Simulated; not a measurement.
One crystal and one scan (energy against volume) at two levels, PBE-D3(BJ) (plane waves to 420 eV, PAW, scalar-relativistic) and r2SCAN+rVV10 (plane waves to 500 eV, PAW, scalar-relativistic), each from its own relaxed cell and on its own mesh. The cell shown is that of PBE-D3(BJ).

TaS2 (CdI2 type)

```xyz
3
Lattice="3.3288 0.0000 0.0000 -1.6644 2.8828 0.0000 0.0000 0.0000 5.7855" Properties=species:S:1:pos:R:3 pbc="T T T"
Ta     0.0000     0.0000     0.0000
S      0.0000     1.9219     1.5448
S      1.6644     0.9609     4.2407
```

The volume is varied about the relaxed value V₀ at fixed cell shape. The atoms relax within the cell's symmetry.

Energies are smeared free energies. Spin-orbit coupling is left out, though Ta is heavy. TaS2 is run without spin polarisation. TaS2 was relaxed with its symmetry unable to fall. With the shape held, the modulus is that of even scaling; a crystal free to change shape is softer. Percentages come from the unrounded values. Both scans cover V/V₀ from 0.940 to 1.060.

Results of PBE-D3(BJ):

| Item | Result |
|---|---|
| Lattice constant a (Å) | 3.329 |
| Lattice constant c (Å) | 5.785 |
| Relaxed volume (Å³/atom) | 18.51 |
| Pressure at the smallest volume (GPa) | 4.3 |
| Bulk modulus at fixed cell shape B₀ (third-order Birch-Murnaghan fit) (GPa) | 59.1 |
| Pressure derivative B₀′ (fit) | 4.8 |

Q: Estimate the r2SCAN+rVV10 values.

A: 
```
quantity                                                                     r2SCAN+rVV10  PBE-D3(BJ) − r2SCAN+rVV10
---------------------------------------------------------------------------  ------------  -------------------------
Lattice constant a (Å)                                                              3.366            -0.037 (-1.1 %)
Lattice constant c (Å)                                                              5.954            -0.169 (-2.8 %)
Relaxed volume (Å³/atom)                                                            19.48             -0.97 (-5.0 %)
Pressure at the smallest volume (GPa)                                                 4.1                +0.2 (+4 %)
Bulk modulus at fixed cell shape B₀ (third-order Birch-Murnaghan fit) (GPa)          58.3              +0.8 (+1.4 %)
Pressure derivative B₀′ (fit)                                                         4.2               +0.6 (+14 %)
```

PBE-D3(BJ) gives the higher value for: pressure derivative B₀′. PBE-D3(BJ) gives the lower value for: lattice constant a; lattice constant c; relaxed volume. They agree on: bulk modulus at fixed cell shape B₀ (within 1.5 %).

(Under strain, the slope of the energy per volume gives the stress and its curvature an elastic modulus.)
